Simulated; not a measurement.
SrTiO3:
```
SrTiO3
1.0
    3.90683     0.00000     0.00000
    0.00000     3.90683     0.00000
    0.00000     0.00000     3.90683
Sr Ti O
1 1 3
Cartesian
  0.00000   0.00000   0.00000
  1.95341   1.95341   1.95341
  0.00000   1.95341   1.95341
  1.95341   1.95341   0.00000
  1.95341   0.00000   1.95341
```

Relaxed with r²SCAN.

Problem. Give charges and volumes of the independent atoms from Bader basins, plane-wave PAW r²SCAN.

Solution. 

| atom | Bader charge (e) | Bader volume (Å³) |
|---|---|---|
| Sr1 | +1.63 | 15.5 |
| Ti2 | +2.34 | 6.6 |
| O3 | -1.32 | 12.5 |

Space group Pm-3m (cubic perovskite). Symmetry was held in the r²SCAN relaxation. At this level the phase is dynamically unstable (imaginary phonons). No spin polarisation was allowed.

Potentials: the later of the program's two PAW sets.
